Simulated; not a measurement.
The relaxed structure here is a generated cell of CdGeAs2: the first start was made by a random draw of sites in a space group, and the end was not matched to a known phase here, so it may be hypothetical.

The end point of a relaxation of CdGeAs$_{2}$. Method: PBEsol (plane waves to 420 eV, PAW, scalar-relativistic).

```xyz
4
Lattice="3.8571 0.0000 0.0000 0.0000 3.8571 0.0000 0.0000 0.0000 5.4928" Properties=species:S:1:pos:R:3 pbc="T T T"
As     0.0000     0.0000     0.0000
As     1.9286     1.9286     0.0000
Cd     1.9286     1.9286     2.7464
Ge     0.0000     0.0000     2.7464
```

Question: Find the space group and the Wyckoff positions (tolerance 0.01 Å).

Answer: Space group P4/mmm (No. 123); a = b = 3.857 Å, c = 5.493 Å, α = β = γ = 90.00°

```csv
atom,site,symmetry,x,y,z
As,1a,4/mmm,0.0000,0.0000,0.0000
As,1c,4/mmm,0.5000,0.5000,0.0000
Cd,1d,4/mmm,0.5000,0.5000,0.5000
Ge,1b,4/mmm,0.0000,0.0000,0.5000
```

Question: Give the shortest distances between elements (the closest pairs, up to four, under 3.6 Å).

Answer: As–As 2.73 Å; Cd–Ge 2.73 Å; As–Cd 2.75 Å; As–Ge 2.75 Å.

```yaml
volume_per_atom: 20.43 Å³
band_gap: zero (metallic)
Density of states at the Fermi level: about 0.43 states/eV/atom (0.05 eV Fermi–Dirac broadening, 12×12×9 k-mesh)
```

No spin polarisation in the result.

The run could not lose the symmetry of its start, so the end can be a saddle point.

All atoms sit on sites fixed by symmetry, so only the cell could relax.
